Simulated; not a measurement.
### Question
Free-standing sheets of CaF2, 1T MX2-type layer and BaS, P-3m1 layer are relaxed with the unnamed program at the PBE level (PAW). Aligned at the vacuum level, what band offsets and what type of junction result?

### Answer
CaF2: VBM -8.79, CBM -1.72 eV; BaS: VBM -4.13, CBM -1.39 eV. Valence offset 4.66 eV (BaS higher), conduction offset 0.33 eV (CaF2 lower): type II (staggered).

Mismatch of the primitive lattice constants: 3.610 against 5.263 Å, 31.4 %.

Natural alignment of Kohn–Sham levels: no interface dipole, strain or quasiparticle shift.

All cells were relaxed under the symmetry of their starts (and spin orders); stability against distortions was not tested throughout. Scalar-relativistic: spin–orbit coupling is off unless named, which matters more the heavier the elements. Constructed layers (a layer type filled with these elements): CaF2, 1T MX2-type layer; BaS, P-3m1 layer.

Potentials: the later of the program's two PAW sets.

Edges and masses are those of Kohn–Sham bands, whose gap is no quasiparticle gap.
